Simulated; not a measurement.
A run. Input:

Input:
```yaml
crystal:
  lattice:
    - [2.731116864, 0.0, 0.0]
    - [-1.365558432, 2.3652165849, 0.0]
    - [0.0, 0.0, 4.3722893579]
  atoms:
    - { symbol: Tc, position: [0.3333333333, 0.6666666667, 0.75] }
    - { symbol: Tc, position: [0.6666666667, 0.3333333333, 0.25] }
kpoints:
  mp_grid: { grid: [17, 17, 9] }
  band_path:
    path:
      - [[0.0, 0.0, 0.0], [0.5, 0.0, 0.0], [0.3333333333, 0.3333333333, 0.0], [0.0, 0.0, 0.0], [0.0, 0.0, 0.5], [0.5, 0.0, 0.5], [0.3333333333, 0.3333333333, 0.5], [0.0, 0.0, 0.5]]  # Γ-M-K-Γ-A-L-H-A
      - [[0.5, 0.0, 0.5], [0.5, 0.0, 0.0]]  # L-M
      - [[0.3333333333, 0.3333333333, 0.5], [0.3333333333, 0.3333333333, 0.0]]  # H-K
    npoints: 12
hamiltonian:
  xc: r2scan
  dispersion: d4
  pseudopotentials: { kind: paw }
scf:
  n_extra_bands: 8
  convergence: { dr2_threshold: 0.0000000001 }
  occupations: { method: gaussian, width: 0.1 }
checkpoint: { write: metal.run }
output:
  forces: true
  stress: true
  eigenvalues: true
  cutoff_correction: 700 eV
  dos:
    e_range: [-15.0, 12.0]
    de: 0.05
    nscf_kmesh: { grid: [26, 26, 14] }
    projected: { site_lists: { cell: [Tc] } }
```

Output (shortened):

```
Pseudopotential: Tc, paw, valence charge 15
Functional definition: r2SCAN
Crystal: 2 atoms, lattice volume = 28.244 Å³
Basis set: ecut = 500 eV, 699 PW (Γ), exchange–correlation on 80×80×128 points (64 copies of the dense FFT grid, shifted against one another)
Bands: 23, of which v1, the nominal top of the filled ones, is band 15 counted from 1 (14 counted from 0)
Symmetry: 24 space group operations
Space group: P63/mmc (ITA 194), of the structure as read, at distance tolerance 3.0e-5 Å
k-points: 165 of 2601
SCF iter   1: F=—  HF=-10819.864850 eV  |F-HF|=—  |Δ(HF+E_count)|=         —  Δρ=5.96e-2  dr2=9.52e-1  dr2_τ=1.14e-1  ethr=3.10e-3  ⟨swp⟩=5.0  Hψ=16461  notcnv=0  defer=9
preconditioner: auto → none
SCF iter   2: F=—  HF=-10819.631811 eV  |F-HF|=—  |Δ(HF+E_count)|=   2.33e-1  Δρ=2.61e-2  dr2=1.76e-1  dr2_τ=3.24e-2  ethr=3.10e-3  ⟨swp⟩=2.2  Hψ=6128  notcnv=0  defer=482
SCF iter   3: F=—  HF=-10819.606576 eV  |F-HF|=—  |Δ(HF+E_count)|=   2.52e-2  Δρ=4.41e-3  dr2=3.55e-3  dr2_τ=3.78e-4  ethr=5.86e-4  ⟨swp⟩=2.8  Hψ=6526  notcnv=0  defer=482
SCF iter   4: F=—  HF=-10819.607709 eV  |F-HF|=—  |Δ(HF+E_count)|=   1.13e-3  Δρ=9.24e-4  dr2=2.28e-4  dr2_τ=6.43e-5  ethr=1.18e-5  ⟨swp⟩=2.0  Hψ=5740  notcnv=0  defer=482
SCF iter   5: F=—  HF=-10819.607626 eV  |F-HF|=—  |Δ(HF+E_count)|=   8.27e-5  Δρ=1.61e-4  dr2=6.65e-6  dr2_τ=6.49e-7  ethr=7.60e-7  ⟨swp⟩=2.9  Hψ=5760  notcnv=0  defer=482
SCF iter   6: F=—  HF=-10819.607628 eV  |F-HF|=—  |Δ(HF+E_count)|=   2.60e-6  Δρ=2.80e-5  dr2=1.51e-7  dr2_τ=2.39e-8  ethr=2.22e-8  ⟨swp⟩=2.9  Hψ=5759  notcnv=0  defer=482
SCF iter   7: F=—  HF=-10819.607629 eV  |F-HF|=—  |Δ(HF+E_count)|=   7.18e-7  Δρ=2.74e-6  dr2=1.40e-9  dr2_τ=3.37e-10  ethr=5.02e-10  ⟨swp⟩=2.9  Hψ=5992  notcnv=0  defer=482
SCF iter   8: F=-10819.607629 eV  HF=-10819.607629 eV  |F-HF|=1.09e-11  |Δ(HF+E_count)|=  5.64e-11  Δρ=3.57e-7  dr2=2.76e-11  dr2_τ=3.80e-12  ethr=1.00e-12  ⟨swp⟩=9.9  Hψ=17899  notcnv=0
SCF 1 converged in 8 iterations: F = -10819.607629 eV  dr2 = 2.76e-11
NSCF: frozen V_eff on 111 k-points
NSCF: frozen V_eff on 560 k-points
SCF converged after 8 iterations
Free energy (F): -10819.607629 eV
Harris-Foulkes:  -10819.607629 eV  (|F-HF|=1.09e-11)
Internal energy: -10819.598273 eV  (E = F + TS)
E sigma→0 (E₀):  -10819.602951 eV
Entropy (-TS):   -0.009356 eV (-4.678 meV/atom)
Estimated correction to a cutoff of 700 eV: -0.006347 eV
Fermi energy:    22.601805 eV
--- Per-component energies (eV) ---
  E_band       = -115.562312
  E_kinetic    = 1247.855102
  E_local      = -2337.900165  (includes V_loc(G=0)·N_el)
  E_nonlocal   = 569.464291
  E_hartree    = 631.150902
  E_xc         = -469.302777
  E_vxc        = -664.896085  (∫ρ·V_xc dr)
  E_paw        = -6588.891082  (= ΣΔE_a)
  E_vpaw       = -237.403419  (= ΣTr[D̂ρ^β])
  E_aug_tail   = -0.000057  (compensation charges beyond the density's cutoff)
  E_vtau       = 45.015983  (kinetic-family band-sum trace: ∫τ·v_τ [+ j·A + Jᵃ·Aᵃ] dr)
  E_ewald      = -3871.084784
  E_disp       = -0.402619  (pairwise vdW)
  E_core_change = -0.487083  (= ΣΔE_core)
  E_smearing   = -0.009356  (= −TS)
  E_closure    =  0.000000  (closes the sum)
  Σ components = -10819.607629   (vs F -10819.607629, Δ=0.00e0)
  [band-id]    e_kinetic+e_local+e_nonlocal+2·e_hartree+e_vxc+e_vpaw+e_augmentation_tail+e_vtau = -115.562546   (vs E_band -115.562312, Δ=-2.35e-4)
--- Forces (eV/Å), atoms counted from 1 ---
  atom   1  Tc     0.00000000     0.00000000     0.00000000
  atom   2  Tc     0.00000000     0.00000000     0.00000000
  max |Σ_I F_I| component: 1.39e-17 eV/Å
--- Stress (GPa, compression-positive) ---
       -0.002096       0.000000       0.000000
        0.000000      -0.002096       0.000000
        0.000000       0.000000      -0.008154
  P = ⅓ Tr σ = -0.0041 GPa (-0.041 kbar)
--- Band table (eV; the first three rows and the last of 165) ---
  k-point 0: bands = ["-46.2717", "-45.9913", "-18.2014", "-16.9601", "-16.9601", "-16.7515", "-16.7515", "-16.7055", "14.8811", "16.8321", "20.9818", "20.9818", "21.0602", "21.7450", "21.7450", "22.4790", "22.4790", "24.3601", "25.3250", "25.3250", …
  k-point 1: bands = ["-46.2634", "-45.9999", "-18.1588", "-16.9539", "-16.9539", "-16.7579", "-16.7579", "-16.7535", "15.0267", "16.8787", "20.9045", "20.9045", "20.9808", "21.6573", "21.6573", "22.6782", "22.6782", "23.9384", "25.3364", "25.3364", …
  k-point 2: bands = ["-46.2395", "-46.0248", "-18.0354", "-16.9360", "-16.9360", "-16.8905", "-16.7762", "-16.7762", "15.4413", "16.9975", "20.7751", "20.7770", "20.7770", "21.4355", "21.4355", "22.9289", "23.1565", "23.1565", "25.3194", "25.3194", …
  k-point 164: bands = ["-45.9545", "-45.9512", "-17.9075", "-17.8960", "-17.5975", "-17.5190", "-16.9816", "-16.9678", "18.3466", "18.4949", "19.0764", "19.2935", "20.6702", "20.7342", "22.4361", "22.7476", "25.3527", "25.4657", "32.1194", "32.1410", …
```

Cost: very roughly 40 core-seconds on shared cores.

Space group P6_3/mmc (hcp (Mg type)). The cell was relaxed with r²SCAN+D4 under the symmetry of its start. The run is not spin-polarised. The pairwise dispersion correction was not fitted to metals. Scalar-relativistic: spin–orbit coupling is off unless named, which matters more the heavier the elements.

Potentials: the later of the program's two PAW sets.

The program is a plane-wave DFT code.
